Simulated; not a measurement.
KNbO3 in space group P4mm (No. 99; Nb on 1b, K on 1a, O on 1b, O on 2c), DFT-PBE with PAW potentials. The conduction-band minimum lies at Γ, with 1 equivalent valley. Second derivatives d²E/dk² of the lowest band at one valley (eV·Å²), along Cartesian directions:

| direction | d²E/dk² |
|---|---|
| [100] | 26.77 |
| [010] | 26.77 |
| [001] | 0.6756 |
| [110] | 26.77 |
| [101] | 13.73 |
| [011] | 13.73 |

Task: Find the principal effective masses, the density-of-states mass and the conductivity mass.

Result: Off-diagonal terms follow from H_xy = H[110] − (H_xx + H_yy)/2, and m*/mₑ = 7.620 eV·Å² over each eigenvalue: 0.28, 0.28, 11. One valley's DOS mass (m₁m₂m₃)^(1/3) = 0.97, conductivity mass 3/(Σ 1/mᵢ) = 0.42 mₑ.

Task: What effective density of states Nc follows at 300 K for parabolic valleys?

Result: Nc = 2.509e19 × 1 × (0.97)^(3/2) ≈ 2.4e19 cm⁻³.

This is a known high-temperature phase of the composition, computed here at zero pressure and temperature. Symmetry was held in the PBE relaxation; its stability against distortions is not shown here. The run is not spin-polarised. Spin–orbit coupling is left out wherever it is not named.

Potentials: the later of the program's two PAW sets.

Edges and masses are those of Kohn–Sham bands, whose gap is no quasiparticle gap.
